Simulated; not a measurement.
FeH (rock salt, Fm-3m), r²SCAN (plane waves, PAW), all energies at zero smearing, with the estimated change up to a 700 eV cutoff added, with one set of potentials and settings (totals compare only within such a set). Cell of 2 atoms (1 Fe, 1 H): -4501.722 eV.

```json
[
 {"element": "Fe", "reference phase": "Im-3m, 1 atoms in the cell, spin-polarised", "E (eV/atom)": "-4485.8961"},
 {"element": "H", "reference phase": "P2_12_12_1, 8 atoms in the cell", "E (eV/atom)": "-15.9458"}
]
```

Formation energy per atom, worked out: (-4501.722 − 1×(-4485.8961) − 1×(-15.9458))/2 = 0.060 eV/atom (6 kJ per mol of atoms), at 0 K, without zero-point energy or fitted corrections.

The workflow started from a Materials Project entry (that database holds measured and hypothetical structures alike); the Crystallography Open Database copy checked does not list it. Whether it is the stable phase at ambient conditions was not checked. The cell was relaxed with r²SCAN under the symmetry of its start; whether a distortion lowers the energy is not shown. Spin order of the final state: ferromagnetic, chosen from 3 collinear starts compared on coarse meshes (ties went to the first, and starts can fall back to one state), not a proven ground state. Other orbital occupations within this spin state were not tried. The references are the lowest solids computed at this level, not always the standard phases (solids in place of the gases).

Potentials: the later of the program's two PAW sets.
